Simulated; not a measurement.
**TaTe, first-principles data**

TaTe:
```
TaTe
1.0
    3.37739     0.00000     0.00000
    0.00000     3.37739     0.00000
    0.00000     0.00000     3.37739
Ta Te
1 1
Direct
  0.00000   0.00000   0.00000
  0.50000   0.50000   0.50000
```

Space group Pm-3m (No. 221), CsCl type; conventional cell a = b = c = 3.377 Å, α = β = γ = 90.00°.

Method: the unnamed program at the PBEsol level (PAW). Structure relaxed to zero pressure with the same functional. Other levels are named where they apply.

Cell and energy:

Volume per atom: 19.26 Å³
Density: 13.30 g/cm³
Formation energy from the elements (no fitted shifts): 0.098 eV/atom

Electronic structure:

- Electronic character: metallic (no gap)
- Density of states at the Fermi level: 1.1 states/eV per atom (mean over ±0.08 eV)
- Gap with spin–orbit coupling: none (metallic)

Mechanics:

* **Bulk modulus (Birch–Murnaghan fit)**: 161 GPa
* **Pressure derivative B′**: 4.6
* **Elastic constants (relaxed ions, GPa)**: C11 = 273, C12 = 104, C44 = 103
* **Mechanical stability**: stable (all eigenvalues of C positive)
* **Hill bulk and shear moduli**: 161 and 95.2 GPa
* **Young's modulus**: 238 GPa
* **Poisson's ratio**: 0.25
* **Debye temperature from the elastic constants**: 330 K

Phonons:

- Highest zone-centre frequency = 133 cm⁻¹
- Zone-centre stability = no imaginary mode at Γ

The start of the workflow was typed in or built on a structure type; neither database checked (COD, Materials Project) lists it. Its standing as an ambient phase is unchecked. The PBEsol relaxation kept the symmetry of its start. No spin polarisation was allowed. With an odd number of electrons in the cell and no spin polarisation, the count alone makes it a metal. As this level gives no gap, shear constants depend on the k-mesh and smearing (Fermi–Dirac, 0.1 eV here). As this level gives no gap, phonon frequencies hold no LO–TO term and depend on the k-mesh and smearing (Fermi–Dirac, 0.1 eV here). On the denser mesh and wider smearing of the elastic run this cell carries a stress of 0.3 GPa. The references are the lowest solids computed at this level, not always the standard phases. Spin–orbit coupling is left out wherever it is not named.

Potentials: the earlier of the program's two PAW sets. The files were generated under PBE; for other functionals the program regenerates the frozen cores, and for LDA and PBEsol the local potential too.
